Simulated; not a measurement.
ZnCu₂GeS₄ in space group I-4 (No. 82; Pearson symbol tI16) under volume change, the unnamed program at the PBEsol level (PAW), shape and atoms relaxed at each volume.

| V (Å³/atom) | E − E(relaxed) (meV/atom) | P (GPa) | gap on the k-mesh (eV) |
|---|---|---|---|
| 16.541 | 47.3 | 10.15 | 1.02 |
| 17.086 | 19.7 | 6.16 | 0.87 |
| 17.631 | 4.6 | 2.81 | 0.73 |
| 18.177 | 0.0 | 0.00 | 0.60 |
| 18.722 | 4.1 | -2.36 | 0.48 |
| 19.267 | 15.6 | -4.34 | 0.37 |
| 19.813 | 33.3 | -6.00 | 0.26 |

### Question
What does a third-order Birch–Murnaghan fit give for V₀, B₀ and B′?

### Answer
V₀ = 18.18 Å³/atom, B₀ = 85.7 GPa, B′ = 4.8.

### Question
How does the gap respond to pressure near equilibrium?

### Answer
dE_g/d ln V ≈ -4.2 eV, so dE_g/dP = −(dE_g/d ln V)/B₀ ≈ 49 meV/GPa (for the gap sampled on this mesh).

Symmetry was held in the PBEsol relaxation. No spin polarisation was allowed. Spin–orbit coupling is left out wherever it is not named.

Potentials: the later of the program's two PAW sets.
